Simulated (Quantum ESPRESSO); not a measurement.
# How field gradients follow strain in CsGeBr$_{3}$ (Pm-3m)

```
CELL_PARAMETERS angstrom
      5.53333     0.00000     0.00000
      0.00000     5.53333     0.00000
      0.00000     0.00000     5.53333
ATOMIC_POSITIONS crystal
  Cs 0.00000 0.00000 0.00000
  Ge 0.50000 0.50000 0.50000
  Br 0.50000 0.50000 0.00000
  Br 0.00000 0.50000 0.50000
  Br 0.50000 0.00000 0.50000
```
Geometry: a computed entry of the Materials Project; it was not checked against measured cells. It is CsGeBr3 in Pm-3m; whether this form has been observed was not checked. Stability against distortions was not tested.

Isotropic strain: all lattice vectors are scaled together, so the volume changes by about three times as much; fractional positions kept.

Method: field gradients by PBE PAW (JTH datasets; density from pw.x of a modified build of Quantum ESPRESSO, gradients reconstructed from it by a script), 20 Ha, k-mesh 4×4×4 through Γ. Values are those of the named site's first atom. Cores are frozen. Against all-electron runs on small test molecules, this scheme's |Vzz| missed by −5 % on Br. Cs, Ge had no test against all-electron runs. Spin–orbit coupling is left out, a limit on Cs. The structure is static (0 K, no zero-point motion).

Unchanged cell: Vzz Br (a.u.) = 2.815.

Task: How do these values move along the path (lattice scale factor: 0.98, 1.02)?

Result: 
| lattice scale factor | Vzz Br (a.u.) |
|---|---|
| 0.98 | 2.746 |
| 1 | 2.815 |
| 1.02 | 2.883 |
